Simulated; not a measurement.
Calculated 9Be NMR of the central transition for Rb₂Be₂Si₂O₇

Cell: a computed structure from the Materials Project (it need not be an observed phase).

Space group Pnn2 (No. 34); a = 5.1999, b = 8.4391, c = 9.0139 Å.

| site | Wyckoff | site symmetry | x | y | z |
| --- | --- | --- | --- | --- | --- |
| Rb1 | 2b | ..2 | 0.5000 | 0.0000 | 0.4410 |
| Rb2 | 2a | ..2 | 0.0000 | 0.0000 | 0.0017 |
| Be | 4c | 1 | 0.5045 | 0.2408 | 0.8120 |
| Si | 4c | 1 | 0.9963 | 0.8037 | 0.6419 |
| O13 | 4c | 1 | 0.2810 | 0.7470 | 0.6951 |
| O14 | 4c | 1 | 0.0737 | 0.2645 | 0.4778 |
| O15 | 4c | 1 | 0.2788 | 0.7466 | 0.2632 |
| O18 | 2a | ..2 | 0.0000 | 0.0000 | 0.6283 |

One atom of each set is listed.

The numbers come from a DFT calculation (r2SCAN, plane waves and PAW, scalar-relativistic, 500 eV cutoff, Γ-centred 4×3×3 k-points, Fermi–Dirac smearing 0.02 eV).

9Be has I = 3/2 and Q = 52.88 mb (Pyykkö 2018); at 9.4 T its Larmor frequency is ν₀ = 56.2 MHz. Only the quadrupole interaction is simulated: positions count from each site's isotropic chemical shift, and J coupling is left out, as are shift anisotropy and dipolar coupling, which fast spinning averages.

Task: Simulate the second-order pattern (fast magic-angle spinning, Gaussian broadening 0.1 kHz) of site Be (3 O at 1.54 Å).

Result: The calculation gives C_Q = 1.51 MHz and η = 0.02, so ν_Q = 0.757 MHz and the centre of gravity lies at -18.1 ppm (-1.02 kHz).

(offset (kHz), height): (-2.661, 0), (-2.598, 1), (-2.535, 3), (-2.472, 5), (-2.409, 5), (-2.346, 5), (-2.283, 5), (-2.221, 5), (-2.158, 5), (-2.095, 5), (-2.032, 6), (-1.969, 6), (-1.906, 6), (-1.844, 6), (-1.781, 6), (-1.718, 7), (-1.655, 23), (-1.592, 67), (-1.529, 73), (-1.467, 54), (-1.404, 45), (-1.341, 40), (-1.278, 38), (-1.215, 36), (-1.152, 36), (-1.090, 35), (-1.027, 35), (-0.964, 35), (-0.901, 36), (-0.838, 37), (-0.775, 39), (-0.712, 41), (-0.650, 44), (-0.587, 49), (-0.524, 58), (-0.461, 78), (-0.398, 100), (-0.335, 54), (-0.273, 7), (-0.210, 0)

At Be V_zz stands upright on the plane through its three neighbours (within 3°).

The largest force is 0.4 eV/Å, so the atoms aren't at the calculated equilibrium and relaxing them would move these values.

Hardware: 1 thread of Arm Neoverse V2 (aarch64; 8 cores open to the job, memory cap 2.5 GiB, no GPU), a shared host with a load of 0.3 a core. Wall time 2 min, CPU time 2 min, peak memory 1.4 GiB.
